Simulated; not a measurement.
Data:

NbAl3:
```yaml
crystal:
  lattice:
    - [-1.92596, 1.92596, 4.31755]
    - [1.92596, -1.92596, 4.31755]
    - [1.92596, 1.92596, -4.31755]
  atoms:
    - { symbol: Al, position: [0.50000, 0.50000, 0.00000] }
    - { symbol: Al, position: [0.75000, 0.25000, 0.50000] }
    - { symbol: Al, position: [0.25000, 0.75000, 0.50000] }
    - { symbol: Nb, position: [0.00000, 0.00000, 0.00000] }
```

This is the PBE-relaxed structure. Tensor components refer to the Cartesian frame of this cell.

Task: All from PBE (plane waves, PAW), unless another level is named. Give the bulk modulus (Birch–Murnaghan fit).

Result: 126 GPa.

Task: Predict the highest zone-centre frequency.

Result: 349 cm^-1.

Task: What about the elastic constants (relaxed ions, GPa)?

Result: C11 = 246, C12 = 94.5, C13 = 47.3, C33 = 269, C44 = 103, C66 = 135.

Space group I4/mmm. The first step of the workflow began from a Materials Project structure, measured or hypothetical; the Crystallography Open Database copy checked does not list it. With Al and Nb taken as one species the cell has the higher symmetry I4/mmm, so it may be an ordered model of a mixed-site phase. Whether it is the stable phase at ambient conditions was not checked. The PBE relaxation kept the symmetry of its start; of distortions, only those at the zone centre were tested. The run is not spin-polarised. As this level gives no gap, shear constants depend on the k-mesh and smearing (Fermi–Dirac, 0.1 eV here). As this level gives no gap, phonon frequencies hold no LO–TO term and depend on the k-mesh and smearing (Fermi–Dirac, 0.1 eV here).

Potentials: the later of the program's two PAW sets.
